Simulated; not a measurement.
Input file of a DFT run on PaS with the program:

```yaml
crystal:
  lattice:
    - [3.9498357894, 0.0, 0.0]
    - [-1.9749178947, 3.4206581344, 0.0]
    - [0.0, 0.0, 3.8548440393]
  atoms:
    - { symbol: Pa, position: [0.0, 0.0, 0.0], spin: 2.0 }
    - { symbol: S, position: [0.6666666667, 0.3333333333, 0.5] }
basis:
  ecutwfc: 420
  ecutrho_ratio: 4
kpoints:
  mp_grid: { grid: [6, 6, 6] }
hamiltonian:
  xc: pbe
scf:
  occupations: { method: gaussian, width: 0.05 }
output:
  forces: true
  stress: true
  eigenvalues: true
  populations: true
magnetization:
  spin_polarized: true
```

Launched as:
```sh
dft run input.yaml --threads 2 --pin off --max-ram 3072MiB --backend cpu --events-out ev --progress --plain --runs-dir out
```

This is a trial structure: such lanthanide and actinide compounds mostly take the rock-salt structure.

Predict the main results.

Pressure -12.8 GPa, gap on the mesh zero (metallic), site spin moments Pa 0.92 μB (PBE, scalar-relativistic).

The output:

```
band count auto-derived: 19 (N_el = 19.0; filled up to band 10; 15 by the electrons, moments and atoms)
Pseudopotentials: kind: paw
Pseudopotential: Pa, paw, valence charge 13, recommended cutoff 420 eV (normal), Pa.paw
Pseudopotential: S, paw, valence charge 6, recommended cutoff 420 eV (normal), S.paw
Crystal: 2 atoms, lattice volume = 52.083 Å³
Basis set: ecut = 420 eV, 1033 PW (Γ), exchange–correlation on 54×54×54 points (8 copies of the dense FFT grid, shifted against one another)
Bands: 19, of which v1, the nominal top of the filled ones, is band 10 counted from 1 (9 counted from 0)
Symmetry: 12 space group operations
Space group: P-6m2 (ITA 187), of the structure as read, at distance tolerance 3.7e-5 Å
Magnetic group: BNS 187.209 (UNI 1439), of the structure as read, at distance tolerance 3.7e-5 Å
k-points: 28 of 216 (time reversal used)
Initial density: superposition of atomic densities (chi_scale 0.1, normalization cell, long waves kept (reshape's long-wave potential 0.00 eV rms))
Starting moments: Σ|m| = 2 μB on 1 of 2 sites
Initial wavefunctions: pseudopotential atomic-orbital guess
Functional: x = pbe(κ = 0.804, μ = 0.21951), c = pbe(β = 0.06672)
iter 1 solved again at ethr=2.54e-3 eV; its pass at ethr=3.10e-3 eV (dr2=4.83e-1 eV) is discarded
```

```
SCF iter   1: F=—  HF=-14552.019109 eV  |F-HF|=—  |Δ(HF+E_count)|=         —  Δρ=2.06e-2 (↑2.06e-2 ↓1.90e-2)  dr2=4.83e-1  dr2_m=9.57e-2  M=1.328 μB ∫|m|=1.391 μB  β_m=0.30  ethr=2.54e-3  ⟨swp⟩=1.0  Hψ=6437  notcnv=0
Mixer restart at iter 1: flushing history
SCF iter   2: F=—  HF=-14552.008750 eV  |F-HF|=—  |Δ(HF+E_count)|=   1.04e-2  Δρ=1.47e-2 (↑1.47e-2 ↓1.42e-2)  dr2=2.41e-1  dr2_m=5.42e-2  M=1.298 μB ∫|m|=1.359 μB  β_m=0.65  ethr=2.54e-3  ⟨swp⟩=1.0  Hψ=1064  notcnv=0
SCF iter   3: F=—  HF=-14552.054284 eV  |F-HF|=—  |Δ(HF+E_count)|=   4.55e-2  Δρ=1.86e-3 (↑1.71e-3 ↓1.86e-3)  dr2=9.99e-3  dr2_m=2.57e-4  M=1.251 μB ∫|m|=1.298 μB  β_m=0.68  ethr=1.27e-3  ⟨swp⟩=2.1  Hψ=1834  notcnv=0  defer=6
SCF iter   4: F=—  HF=-14552.063192 eV  |F-HF|=—  |Δ(HF+E_count)|=   8.91e-3  Δρ=1.08e-3 (↑1.08e-3 ↓7.46e-4)  dr2=1.45e-3  dr2_m=1.38e-4  M=1.250 μB ∫|m|=1.293 μB  β_m=0.69  ethr=5.26e-5  ⟨swp⟩=2.7  Hψ=2273  notcnv=0  defer=122
SCF iter   5: F=—  HF=-14552.064219 eV  |F-HF|=—  |Δ(HF+E_count)|=   1.03e-3  Δρ=8.82e-4 (↑8.82e-4 ↓2.15e-4)  dr2=4.79e-4  dr2_m=9.51e-5  M=1.262 μB ∫|m|=1.304 μB  β_m=0.73  ethr=7.61e-6  ⟨swp⟩=2.0  Hψ=1249  notcnv=0  defer=122
SCF iter   6: F=—  HF=-14552.065577 eV  |F-HF|=—  |Δ(HF+E_count)|=   1.36e-3  Δρ=3.87e-4 (↑3.87e-4 ↓1.06e-4)  dr2=1.11e-4  dr2_m=1.50e-5  M=1.266 μB ∫|m|=1.309 μB  β_m=0.86  ethr=2.52e-6  ⟨swp⟩=2.0  Hψ=1945  notcnv=0  defer=122
SCF iter   7: F=—  HF=-14552.066393 eV  |F-HF|=—  |Δ(HF+E_count)|=   8.16e-4  Δρ=2.43e-4 (↑2.43e-4 ↓3.58e-5)  dr2=5.37e-5  dr2_m=6.26e-6  M=1.270 μB ∫|m|=1.314 μB  β_m=0.88  ethr=5.86e-7  ⟨swp⟩=2.0  Hψ=1757  notcnv=0  defer=122
SCF iter   8: F=—  HF=-14552.066536 eV  |F-HF|=—  |Δ(HF+E_count)|=   1.43e-4  Δρ=8.53e-5 (↑8.53e-5 ↓3.31e-5)  dr2=2.99e-6  dr2_m=1.40e-6  M=1.272 μB ∫|m|=1.316 μB  β_m=0.94  ethr=2.83e-7  ⟨swp⟩=2.0  Hψ=1630  notcnv=0  defer=122
SCF iter   9: F=—  HF=-14552.066545 eV  |F-HF|=—  |Δ(HF+E_count)|=   8.85e-6  Δρ=3.56e-5 (↑3.56e-5 ↓8.87e-6)  dr2=5.25e-7  dr2_m=2.01e-7  M=1.273 μB ∫|m|=1.317 μB  β_m=0.97  ethr=1.58e-8  ⟨swp⟩=2.0  Hψ=1622  notcnv=0  defer=122
SCF iter  10: F=—  HF=-14552.066545 eV  |F-HF|=—  |Δ(HF+E_count)|=   1.21e-7  Δρ=1.86e-5 (↑1.86e-5 ↓8.40e-6)  dr2=4.20e-7  dr2_m=2.79e-8  M=1.274 μB ∫|m|=1.317 μB  β_m=0.82  ethr=2.77e-9  ⟨swp⟩=2.0  Hψ=1623  notcnv=0  defer=122
SCF iter  11: F=—  HF=-14552.066545 eV  |F-HF|=—  |Δ(HF+E_count)|=   4.52e-7  Δρ=3.64e-6 (↑3.64e-6 ↓1.39e-6)  dr2=5.42e-9  dr2_m=2.16e-9  M=1.274 μB ∫|m|=1.317 μB  β_m=0.91  ethr=2.21e-9  ⟨swp⟩=2.0  Hψ=1613  notcnv=0  defer=122
SCF iter  12: F=-14552.066545 eV  HF=-14552.066545 eV  |F-HF|=1.82e-11  |Δ(HF+E_count)|=   2.14e-8  Δρ=8.95e-7 (↑8.95e-7 ↓5.25e-7)  dr2=4.78e-10  dr2_m=1.43e-10  M=1.274 μB ∫|m|=1.317 μB  ethr=2.85e-11  ⟨swp⟩=5.6  Hψ=4565  notcnv=0
```

```
SCF 1 converged in 12 iterations: F = -14552.066545 eV  dr2 = 4.78e-10
the search or the solves at the SCF's close seem to have found levels that the self-consistency loop had missed (the run counts 1). By its estimate they hold under 1e-12 electrons; where the run keeps them, the occupations were computed again with them
SCF converged after 12 iterations
Magnetization: 1.2736 μB (10.1368 up, 8.8632 down)
Absolute magnetization: 1.3174 μB (∫|ρ↑−ρ↓|, with the PAW one-centre terms)
Per-site moments (μB) at R_I (Å): [(0.91951, 1.23167), (-0.00867, 1.23167)]
Free energy (F): -14552.066545 eV
E sigma→0 (E₀):  -14552.063361 eV
Entropy (-TS):   -0.006368 eV (-3.184 meV/atom)
Fermi energy:    12.648880 eV
--- Forces (eV/Å), atoms counted from 1 ---
  atom   1  Pa     0.00000000     0.00000000     0.00000000
  atom   2  S      0.00000000     0.00000000     0.00000000
--- Stress (GPa, compression-positive) ---
      -13.408919       0.000000       0.000000
        0.000000     -13.408919       0.000000
        0.000000       0.000000     -11.648984
  P = ⅓ Tr σ = -12.8223 GPa (-128.223 kbar)
--- Löwdin populations: 2 sites ---
  site symbol       q [e]    m [muB]
     0     Pa     12.9725     1.2920
     1      S      5.9546    -0.0357
```

It ran for 5.4 s on 2 threads of Arm Neoverse V1 (shared host), peak memory 0.39 GiB.

No spin–orbit coupling, a notable omission for heavy elements. Site moments are of spin, integrated over atomic spheres. The k-mesh is coarse, so small energy differences aren't converged.
